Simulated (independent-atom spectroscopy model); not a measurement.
## BaPr₂NiO₅: photoelectron survey

Material: BaPr₂NiO₅, density 6.93 g/cm³ (from a cell in the Crystallography Open Database). Simulated survey. Each area is atoms × Dirac-Hartree-Slater cross section × dipole angular factor (unpolarised light) × TPP-2M mean free path, with flat transmission and tabulated elemental binding energies, so there are no chemical shifts. The TPP-2M gap parameter is set to 0, which shortens the paths if the solid is an insulator. At this photon energy non-dipole terms are ignored and TPP-2M is extrapolated. Listed are full shells bound by more than 14 eV, with kinetic energy above 150 eV and area above 1 % of the strongest (a doublet is listed only if both partners pass the cuts on binding and kinetic energy, and then whole if its stronger partner passes 1 %); Auger lines and the 2s levels of N, O and F are left out, and shallow levels are bands in real solids.

Conditions: photon energy 5414.7 eV, 60° between source and analyser.

| binding energy (eV) | assignment | relative intensity |
| --- | --- | --- |
| 14.8 | Ba 5p3/2 | 1.5 |
| 17.0 | Ba 5p1/2 | 0.84 |
| 22.3 | Pr 5p | 5.6 |
| 30.3 | Ba 5s | 1.1 |
| 37.4 | Pr 5s | 2.6 |
| 66.2 | Ni 3p3/2 | 2.1 |
| 68.0 | Ni 3p1/2 | 1.1 |
| 89.9 | Ba 4d5/2 | 4.4 |
| 92.6 | Ba 4d3/2 | 3.2 |
| 110.8 | Ni 3s | 3.5 |
| 115.1 | Pr 4d | 21.7 |
| 178.6 | Ba 4p3/2 | 10.1 |
| 192.0 | Ba 4p1/2 | 5.6 |
| 217.6 | Pr 4p3/2 | 24.8 |
| 236.3 | Pr 4p1/2 | 13.8 |
| 253.5 | Ba 4s | 6.1 |
| 304.5 | Pr 4s | 14.1 |
| 532.0 | O 1s | 18.5 |
| 780.5 | Ba 3d5/2 | 22.9 |
| 795.7 | Ba 3d3/2 | 16.5 |
| 852.7 | Ni 2p3/2 | 15.1 |
| 870.0 | Ni 2p1/2 | 8.1 |
| 928.8 | Pr 3d5/2 | 61.8 |
| 948.3 | Pr 3d3/2 | 44.7 |
| 1008.6 | Ni 2s | 20.4 |
| 1063.0 | Ba 3p3/2 | 42.8 |
| 1137.0 | Ba 3p1/2 | 23.3 |
| 1242.0 | Pr 3p3/2 | 100.0 |
| 1293.0 | Ba 3s | 21.6 |
| 1337.0 | Pr 3p1/2 | 53.9 |
| 1511.0 | Pr 3s | 46.9 |

Q: How do the shares of the listed intensity compare with the atomic fractions?

A: Pr: 63.0 % of the intensity, 22.2 % of the atoms; Ba: 25.9 % of the intensity, 11.1 % of the atoms; Ni: 8.1 % of the intensity, 11.1 % of the atoms; O: 3.0 % of the intensity, 55.6 % of the atoms. Subshell cross sections and mean free paths differ from peak to peak.
